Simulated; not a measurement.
The elements of this relaxed trial crystal are hidden behind letters.

```
lattice vectors (Å)
   2.7280   -3.8606    0.0000
   2.7280    3.8606    0.0000
   0.0000    0.0000    2.7296
fractional positions
X 0.5000 0.5000 0.0000
X 0.0000 0.5000 0.5000
X 0.5000 0.0000 0.5000
Z 0.0000 0.0000 0.0000
```

These are results of DFT PBE, scalar-relativistic, plane waves, PAW, not measurements. Settings of the last relaxation (4-atom cell): 420 eV, 10×10×16 k points, Gaussian smearing of 0.10 eV, no spin polarisation.

```
Space group                                 : Cmmm (No. 65)
Conventional cell                           : a = 5.456 Å, b = 7.721 Å, c = 2.730 Å
Volume per atom                             : 14.37 Å³
Density                                     : 19.63 g/cm³
Energy over the elements                    : −0.01 eV/atom
Gap on the 10×10×16 mesh of the 4-atom cell : 0 eV (a metal)
```

Energies are uncorrected and count from the elements' standard states at the same level.

Problem. X is a d-block element of period 6 and Z is a d-block element of period 5. Which elements are they?

Solution. X = Ir, Z = Rh, so the formula is Ir3Rh. Density times volume gives a mean mass of 19.63 × 14.37/1.6605 = 169.9 u per atom, and this set has 169.9 u. Ir on a site of symmetry mmm has 2 Rh at 2.73 Å and 10 Ir at 2.73 Å; around Ir on a site of symmetry 2/m lie 8 Ir at 2.73 Å and 4 Rh at 2.73 Å; Rh is surrounded by 10 Ir at 2.73 Å and 2 Rh at 2.73 Å. Other sets within the hints have nearly the same mass, so mass alone doesn't settle it; this one was computed.

Spin–orbit coupling, which can matter for Ir, is left out. Symmetry constrained the relaxation, so the result can be a saddle point.

Wall times with 4 atoms in the input, where recorded: PBE single point (2 runs), 6.6 to 27 s each; PBE cell relaxation (2 runs), 38 s to 5.2 min each. They ran on one thread of Intel Xeon at 2.5 GHz (Skylake/Cascade Lake). Launch command: `dft run input.yaml --threads 1 --pin off --max-ram 2560MiB --backend cpu --events-out ev --progress --plain --runs-dir out`. This isn't a like-for-like benchmark. The hosts were shared, so the times are rough. The program was a development build.
